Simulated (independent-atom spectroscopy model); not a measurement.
**X-ray reflectivity of AlAs / GaN**

Calculated: specular X-ray reflectivity by Parratt recursion with Névot-Croce roughness and Henke factors; no beam divergence or background; θ is the grazing angle of incidence, not 2θ. Photon energy 10000 eV; layers from the top.

| layer | density (g/cm³) | thickness (nm) | roughness of its top (nm) |
| --- | --- | --- | --- |
| AlAs | 3.75 | 2.9 | 0.42 |
| GaN | 6.15 | substrate | 0.82 |

```
θ (°)  log₁₀ R
  0.1    -0.01
 0.15    -0.01
  0.2    -0.02
 0.25    -0.05
  0.3    -1.03
 0.35    -1.63
  0.4    -2.11
 0.45    -2.54
  0.5    -2.94
 0.55    -3.31
  0.6    -3.60
 0.65    -3.76
  0.7    -3.81
 0.75    -3.83
  0.8    -3.84
 0.85    -3.86
  0.9    -3.90
 0.95    -3.95
    1    -4.02
 1.05    -4.10
  1.1    -4.19
 1.15    -4.28
  1.2    -4.39
 1.25    -4.50
  1.3    -4.62
 1.35    -4.74
  1.4    -4.86
 1.45    -4.99
  1.5    -5.11
 1.55    -5.23
  1.6    -5.34
 1.65    -5.45
  1.7    -5.55
 1.75    -5.64
  1.8    -5.73
 1.85    -5.82
  1.9    -5.90
 1.95    -5.99
    2    -6.07
 2.05    -6.16
  2.1    -6.24
 2.15    -6.33
  2.2    -6.42
 2.25    -6.51
  2.3    -6.60
 2.35    -6.70
  2.4    -6.79
 2.45    -6.88
  2.5    -6.98
 2.55    -7.08
```

The reflectivity stays below one half from 0.3° on. Away from its ends the grid shows no minima deeper than 0.02 in log₁₀ R, and log₁₀ R is -7.1 at 2.55°.
